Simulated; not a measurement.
SiC3:
```cif
data_C3Si
_chemical_formula_sum 'C3 Si1'
_space_group_name_H-M_alt 'P-4m2'
_space_group_IT_number 115
_space_group_name_Hall 'P -4 -2'
_cell_length_a 2.79666
_cell_length_b 2.79666
_cell_length_c 4.09088
_cell_angle_alpha 90.000
_cell_angle_beta 90.000
_cell_angle_gamma 90.000
loop_
_atom_site_label
_atom_site_type_symbol
_atom_site_symmetry_multiplicity
_atom_site_Wyckoff_symbol
_atom_site_fract_x
_atom_site_fract_y
_atom_site_fract_z
_atom_site_occupancy
C1 C 1 a 0.00000 0.00000 0.00000 1
C2 C 2 g 0.50000 0.00000 0.21373 1
Si1 Si 1 c 0.50000 0.50000 0.50000 1
```

Relaxed at zero pressure with r²SCAN in a plane-wave PAW code.

Task: The volume is lowered by 9 % and shape and atoms relax at that volume. What pressure results, and how do the axes share the change?

Result: 32.4 GPa; a -3.4 %, b -3.4 %, c -2.5 %; the energy rises by 68 meV/atom.

Task: The gap sampled on the k-mesh is 1.67 eV before. And after?

Result: 1.47 eV.

Task: Give the new structure.

Result: 
Space group P-4m2 (No. 115); a = b = 2.702 Å, c = 3.989 Å, α = β = γ = 90.00°

| atom | site | symmetry | x | y | z |
|---|---|---|---|---|---|
| C | 1a | -4m2 | 0.0000 | 0.0000 | 0.0000 |
| C | 2g | 2mm. | 0.5000 | 0.0000 | 0.2108 |
| Si | 1c | -4m2 | 0.5000 | 0.5000 | 0.5000 |

The phase is kept; no other phase was compared at this pressure.

The start of the workflow was typed in or built on a structure type; neither database checked (COD, Materials Project) lists it. Whether it is the stable phase at ambient conditions was not checked. The cell was relaxed with r²SCAN under the symmetry of its start; whether a distortion lowers the energy is not shown. Its formation energy is positive at this level, so the cell may be metastable or incomplete.

Potentials: the earlier of the program's two PAW sets. The files were generated under PBE; for other functionals the program regenerates the frozen cores, and for LDA and PBEsol the local potential too.
